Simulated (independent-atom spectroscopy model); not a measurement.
Model calculation of the refractive index n = 1 − δ + i β from Henke atomic scattering factors, independent atoms; the tables cover 30 eV to 30 keV.

The intended calculation: ThF₄, density 6.155 g/cm³, photon energy 8047.8 eV.

Q: This was typed. What does the program do?

```yaml
formula: ThF4
density: 6.155   # g/cm3
photon_energy: 5   # eV
```

A: It refuses the input: photon energy outside the tables. The typed 5 eV is below 30 eV. The sound input gives δ = 1.575e-05 and β = 1.715e-06.
